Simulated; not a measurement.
Input file for the program:

Input:
```yaml
crystal:
  lattice:
    - [0.0, 2.8528181084, 2.8528181084]
    - [2.8528181084, 0.0, 2.8528181084]
    - [2.8528181084, 2.8528181084, 0.0]
  atoms:
    - { symbol: Li, position: [0.25, 0.25, 0.25] }
    - { symbol: Li, position: [0.75, 0.75, 0.75] }
    - { symbol: S, position: [0.0, 0.0, 0.0] }
kpoints:
  mp_grid: { grid: [8, 8, 8] }
  band_path:
    path:
      - [[0.0, 0.0, 0.0], [0.5, 0.0, 0.5], [0.625, 0.25, 0.625]]  # Γ-X-U
      - [[0.375, 0.375, 0.75], [0.0, 0.0, 0.0], [0.5, 0.5, 0.5], [0.5, 0.25, 0.75], [0.5, 0.0, 0.5]]  # K-Γ-L-W-X
      - [VBM, CBM]
    npoints: 18
basis: { xc_grid: 2 }
hamiltonian:
  xc: pbe
  pseudopotentials: { kind: paw }
scf:
  n_extra_bands: 8
  convergence: { dr2_threshold: 0.0000000001 }
  occupations: { method: fixed }
checkpoint: { write: static.run }
output:
  forces: true
  stress: true
  eigenvalues: true
  cutoff_correction: 700 eV
  dos:
    e_range: [-15.0, 12.0]
    de: 0.05
    nscf_kmesh: { grid: [13, 13, 13] }
    projected: { site_lists: { cell: [Li, S] } }
```

Output (shortened):

```
Pseudopotential: Li, paw, valence charge 3
Pseudopotential: S, paw, valence charge 6
Functional definition: PBE
Crystal: 3 atoms, lattice volume = 46.436 Å³
Basis set: ecut = 420 eV, 893 PW (Γ), exchange–correlation on 54×54×54 points (8 copies of the dense FFT grid, shifted against one another)
Bands: 14, of which v1, the nominal top of the filled ones, is band 6 counted from 1 (5 counted from 0)
Symmetry: 48 space group operations
Space group: Fm-3m (ITA 225), of the structure as read, at distance tolerance 3.6e-5 Å
k-points: 29 of 512
SCF iter   1: F=—  HF=-1315.506684 eV  |F-HF|=—  |Δ(HF+E_count)|=         —  Δρ=3.93e-4  dr2=8.21e-5  ethr=1.77e-3  ⟨swp⟩=4.1  Hψ=2054  notcnv=0  defer=129
preconditioner: auto → none
SCF iter   2: F=—  HF=-1315.506288 eV  |F-HF|=—  |Δ(HF+E_count)|=   3.97e-4  Δρ=3.93e-4  dr2=1.16e-4  ethr=6.84e-7  ⟨swp⟩=2.0  Hψ=817  notcnv=0  defer=168
SCF iter   3: F=—  HF=-1315.506269 eV  |F-HF|=—  |Δ(HF+E_count)|=   1.90e-5  Δρ=1.87e-4  dr2=2.39e-5  ethr=6.84e-7  ⟨swp⟩=2.0  Hψ=419  notcnv=0  defer=109
SCF iter   4: F=—  HF=-1315.506283 eV  |F-HF|=—  |Δ(HF+E_count)|=   1.41e-5  Δρ=7.96e-5  dr2=4.70e-6  ethr=1.99e-7  ⟨swp⟩=2.0  Hψ=459  notcnv=0  defer=85
SCF iter   5: F=—  HF=-1315.506280 eV  |F-HF|=—  |Δ(HF+E_count)|=   2.48e-6  Δρ=3.76e-5  dr2=1.04e-6  ethr=3.92e-8  ⟨swp⟩=1.2  Hψ=345  notcnv=0  defer=82
SCF iter   6: F=—  HF=-1315.506280 eV  |F-HF|=—  |Δ(HF+E_count)|=   7.66e-7  Δρ=1.34e-5  dr2=1.30e-7  ethr=8.67e-9  ⟨swp⟩=2.0  Hψ=422  notcnv=0  defer=82
SCF iter   7: F=—  HF=-1315.506280 eV  |F-HF|=—  |Δ(HF+E_count)|=   3.93e-8  Δρ=4.00e-6  dr2=1.17e-8  ethr=1.08e-9  ⟨swp⟩=2.1  Hψ=428  notcnv=0  defer=82
SCF iter   8: F=—  HF=-1315.506280 eV  |F-HF|=—  |Δ(HF+E_count)|=   3.78e-9  Δρ=9.01e-7  dr2=5.99e-10  ethr=9.78e-11  ⟨swp⟩=2.1  Hψ=411  notcnv=0  defer=82
SCF iter   9: F=-1315.506280 eV  HF=-1315.506280 eV  |F-HF|=1.41e-11  |Δ(HF+E_count)|=  2.32e-10  Δρ=1.57e-7  dr2=1.83e-11  ethr=1.00e-12  ⟨swp⟩=7.2  Hψ=2079  notcnv=0
SCF 1 converged in 9 iterations: F = -1315.506280 eV  dr2 = 1.83e-11
NSCF: frozen V_eff on 16 k-points
NSCF: frozen V_eff on 16 k-points
NSCF: frozen V_eff on 16 k-points
NSCF: frozen V_eff on 5 k-points
NSCF: frozen V_eff on 5 k-points
NSCF: frozen V_eff on 11 k-points
NSCF: frozen V_eff on 9 k-points
NSCF: frozen V_eff on 5 k-points
NSCF: frozen V_eff on 9 k-points
NSCF: frozen V_eff on 4 k-points
NSCF: frozen V_eff on 6 k-points
NSCF: frozen V_eff on 4 k-points
NSCF: frozen V_eff on 6 k-points
NSCF: frozen V_eff on 4 k-points
NSCF: frozen V_eff on 129 k-points
NSCF: frozen V_eff on 84 k-points
SCF converged after 9 iterations
Free energy (F): -1315.506280 eV
Harris-Foulkes:  -1315.506280 eV  (|F-HF|=1.41e-11)
Internal energy: -1315.506280 eV  (E = F + TS)
E sigma→0 (E₀):  -1315.506280 eV
Estimated correction to a cutoff of 700 eV: -0.000607 eV
Fermi energy:    2.311515 eV
--- Per-component energies (eV) ---
  E_band       = -178.171685
  E_kinetic    = 152.609380
  E_local      = -369.654241  (includes V_loc(G=0)·N_el)
  E_nonlocal   = -38.086163
  E_hartree    = 112.327499
  E_xc         = -120.178325
  E_vxc        = -117.195549  (∫ρ·V_xc dr)
  E_paw        = -642.493122  (= ΣΔE_a)
  E_vpaw       = -30.500114  (= ΣTr[D̂ρ^β])
  E_aug_tail   = 0.000050  (compensation charges beyond the density's cutoff)
  E_ewald      = -410.031358
  E_smearing   =  0.000000  (= −TS)
  E_closure    =  0.000000  (closes the sum)
  Σ components = -1315.506280   (vs F -1315.506280, Δ=0.00e0)
  [band-id]    e_kinetic+e_local+e_nonlocal+2·e_hartree+e_vxc+e_vpaw+e_augmentation_tail = -178.171639   (vs E_band -178.171685, Δ=4.69e-5)
--- Forces (eV/Å), atoms counted from 1 ---
  atom   1  Li     0.00000000     0.00000000     0.00000000
  atom   2  Li     0.00000000     0.00000000     0.00000000
  atom   3  S      0.00000000     0.00000000     0.00000000
  max |Σ_I F_I| component: 9.25e-18 eV/Å
--- Stress (GPa, compression-positive) ---
        0.001576       0.000000       0.000000
        0.000000       0.001576       0.000000
        0.000000       0.000000       0.001576
  P = ⅓ Tr σ = 0.0016 GPa (0.016 kbar)
--- Band table (eV; the first three rows and the last of 29) ---
  k-point 0: bands = ["-41.8548", "-41.8128", "-8.7021", "2.3115", "2.3115", "2.3115", "6.5570", "8.5287", "8.5287", "8.5287", "13.4088", "13.4088", "14.7249", "14.7249"]
  k-point 1: bands = ["-41.8530", "-41.8143", "-8.6459", "1.7182", "2.2244", "2.2244", "6.9893", "8.7622", "8.7622", "8.8730", "12.4815", "12.4815", "14.8651", "16.2475"]
  k-point 2: bands = ["-41.8482", "-41.8186", "-8.5017", "0.6331", "2.0356", "2.0356", "7.6596", "9.0855", "9.0855", "9.7053", "12.1195", "12.1195", "15.2833", "18.5009"]
  k-point 28: bands = ["-41.8327", "-41.8327", "-8.1364", "0.4943", "0.4943", "0.5673", "7.7805", "9.5851", "11.1524", "11.1524", "14.1963", "14.1963", "14.8280", "16.6583"]
```

Cost: roughly 4 core-seconds on shared cores.

Symmetry was held in the PBE relaxation.

Potentials: the later of the program's two PAW sets.

The program is a plane-wave DFT code.
